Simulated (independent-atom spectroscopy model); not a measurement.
# X-ray reflectivity of InP / MoS₂ / AlN / AlAs / Si

Calculated: specular X-ray reflectivity by Parratt recursion with Névot-Croce roughness and Henke factors; no beam divergence or background; θ is the grazing angle of incidence, not 2θ. Photon energy 10000 eV; layers from the top.

| layer | density (g/cm³) | thickness (nm) | roughness of its top (nm) |
| --- | --- | --- | --- |
| InP | 4.44 | 21.1 | 0.92 |
| MoS₂ | 4.34 | 26.9 | 0.4 |
| AlN | 2.77 | 4.93 | 0.64 |
| AlAs | 3.36 | 39.5 | 0.49 |
| Si | 2.33 | substrate | 0.6 |

| θ (°) | log₁₀ R |
| --- | --- |
| 0.06 | -0.01 |
| 0.07 | -0.02 |
| 0.08 | -0.02 |
| 0.09 | -0.02 |
| 0.1 | -0.02 |
| 0.11 | -0.03 |
| 0.12 | -0.03 |
| 0.13 | -0.04 |
| 0.14 | -0.04 |
| 0.15 | -0.04 |
| 0.16 | -0.05 |
| 0.17 | -0.06 |
| 0.18 | -0.06 |
| 0.19 | -0.07 |
| 0.2 | -0.09 |
| 0.21 | -0.11 |
| 0.22 | -0.15 |
| 0.23 | -0.25 |
| 0.24 | -0.61 |
| 0.25 | -0.75 |
| 0.26 | -0.71 |
| 0.27 | -1.13 |
| 0.28 | -1.27 |
| 0.29 | -1.21 |
| 0.3 | -1.13 |
| 0.31 | -1.41 |
| 0.32 | -2.00 |
| 0.33 | -1.74 |
| 0.34 | -1.63 |
| 0.35 | -1.61 |
| 0.36 | -1.68 |
| 0.37 | -2.12 |
| 0.38 | -2.39 |
| 0.39 | -1.96 |
| 0.4 | -1.90 |
| 0.41 | -2.00 |
| 0.42 | -2.11 |
| 0.43 | -2.43 |
| 0.44 | -2.97 |
| 0.45 | -2.45 |

The reflectivity stays below one half from 0.24° on. Away from its ends the grid shows 5 minima deeper than 0.02 in log₁₀ R, and log₁₀ R is -2.4 at 0.45°. Above the critical angle this step would barely resolve the fastest fringes.
